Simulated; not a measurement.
Relaxed ZrN (rock salt):

```
CELL_PARAMETERS angstrom
      0.00000     4.58618     4.58618
      2.29309     2.29309     4.58618
      2.29309     2.29309     0.00000
ATOMIC_POSITIONS crystal
  N  0.00000 0.00000 0.00000
  N  0.50000 0.00000 0.00000
  Zr 0.00000 0.50000 0.50000
  Zr 0.50000 0.50000 0.50000
```

The atoms are displaced by Q × the pattern below (from a DFPT mode at X = (0.5, 0.5, 0.0), largest move 1; Q in Å), at fixed cell. (q is in reciprocal vectors of the primitive cell; the cell shown is doubled to hold the pattern.)

| atom | x | y | z |
|---|---|---|---|
| N1 | 0.000 | 0.000 | 0.486 |
| N2 | 0.000 | 0.000 | -0.486 |
| Zr3 | 0.000 | 0.000 | 1.000 |
| Zr4 | 0.000 | 0.000 | -1.000 |

These are r2SCAN (plane waves to 500 eV, PAW, scalar-relativistic) values and carry that method's errors. k mesh 17×17×17 (Γ-centred), Fermi-Dirac smearing 0.05 eV. With partly filled bands, energies and forces of such displacements shift with the k mesh and the smearing. ZrN is run without spin polarisation. ZrN was relaxed with its symmetry unable to fall.

```csv
Q (Å),−dE/dQ from forces (eV/Å)
-0.280,12.580
-0.233,9.710
-0.187,7.269
-0.140,5.148
-0.093,3.388
-0.047,1.681
0.000,0.000
0.047,-1.681
0.093,-3.388
0.140,-5.148
0.187,-7.269
0.233,-9.710
0.280,-12.580
```

Task: What harmonic wavenumber does the curvature at Q = 0 give?

Result: 227 cm⁻¹. E″ = 35.92 eV/Å², M = Σ mᵢ|uᵢ|² = 189.1 u, ν̃ = 521.5·√(|E″|/M).

(For displaced atoms, the force is minus the slope of the energy, and its curvature is a force constant, which sets phonon frequencies.)
